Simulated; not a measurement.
The slice is one period of a {100} plane through atoms; its size isn't given.

Computed with PBEsol (plane waves to 420 eV, PAW, scalar-relativistic). Inside the PAW spheres the values are not all-electron values, and peaks at nuclei hang on which shells count as valence.

```
|5555543211000000000112345555|
|5555543211000000000112345555|
|5555543211000000000112345555|
|5555432211000000000112234555|
|4444332111100000001111233444|
|4333221111111111111111122333|
|2222211111111111111111112222|
|1111111111122222221111111111|
|1111111111223333322111111111|
|0000011112334555433211110000|
|0000001122346676643221100000|
|0000001123467888764321100000|
|0000001123568999865321100000|
|0000001123578999875321100000|
|0000001123568999865321100000|
|0000001123467888764321100000|
|0000001122346676643221100000|
|0000011112334555433211110000|
|1111111111223333322111111111|
|1111111111122222221111111111|
|2222211111111111111111112222|
|4333221111111111111111122333|
|4444332111100000001111233444|
|5555432211000000000112234555|
|5555543211000000000112345555|
|5555543211000000000112345555|
|5555543211000000000112345555|
|5555544211000000000112445555|
```
Scale: ten equal steps from -0.71 (start of '0') to 1.76 (end of '9'), in the order '0123456789'. Values: log₁₀ of the valence density in e/Å³. The map has 28 points along u (one character each, u = 0 at the left) and 28 along v (v = 0 in the bottom row). The scale is logarithmic, as a density can span decades between atoms and voids.

```
|xxxx997421234444432124799xxx|
|xxxx996311234555432113699xxx|
|xxx99853223455655432235899xx|
|9999864223456666654322468999|
|9998643234566666665432346899|
|7765432345665555566543234567|
|4433223456555444555654322334|
|2212234565544444445565432212|
|1112345655443222344556543211|
|1223456654321000123456654322|
|233456654420xxxxx02445665433|
|34456655431xxxxxxx1345566544|
|44556654420xxxxxxx0244566554|
|44566654320xxxxxxx0234566654|
|44556654420xxxxxxx0244566554|
|34456655431xxxxxxx1345566544|
|233456654420xxxxx02445665433|
|1223456654321000123456654322|
|1112345655443222344556543211|
|2212234565544444445565432212|
|4433223456555444555654322334|
|7765432345665555566543234567|
|9998643234566666665432346899|
|9999864223456666654322468999|
|xxx99853223455655432235899xx|
|xxxx996311234555432113699xxx|
|xxxx997421234444432124799xxx|
|xxxx997421123444321124799xxx|
```
Scale: ten equal steps from 0.12 (start of '0') to 0.72 (end of '9'), in the order '0123456789'. Values: electron localisation function (ELF). The map has 28 points along u (one character each, u = 0 at the left) and 28 along v (v = 0 in the bottom row). Points within 0.5 Å of a nucleus are blanked (x), as the pseudised field means little there.

**Question.** Which relaxed crystal do these maps come from?
(A) hypothetical CrGe (rock salt)
(B) hypothetical YSi (rock salt)
(C) hypothetical WGe (rock salt)

**Answer.** C, hypothetical WGe (rock salt). Atoms on the slice: Ge at (0.50, 0.50); W at (0.00, 0.00)

All were relaxed with their symmetry unable to fall. CrGe was placed on the rocksalt prototype; in this space group it isn't among the measured cells at hand, so it is a hypothetical phase, unless it forms under other conditions. Relaxed CrGe ends ferromagnetic. Spin-orbit coupling is left out. WGe is run without spin polarisation. WGe was placed on the rocksalt prototype; in this space group it isn't among the measured cells at hand, so it is a hypothetical phase, unless it forms under other conditions. YSi is run without spin polarisation. YSi was placed on the rocksalt prototype; in this space group it isn't among the measured cells at hand, so it is a hypothetical phase, unless it forms under other conditions. Other magnetic orders were not checked, so this need not be the ground state. (This holds for the magnetic or f-shell members.)
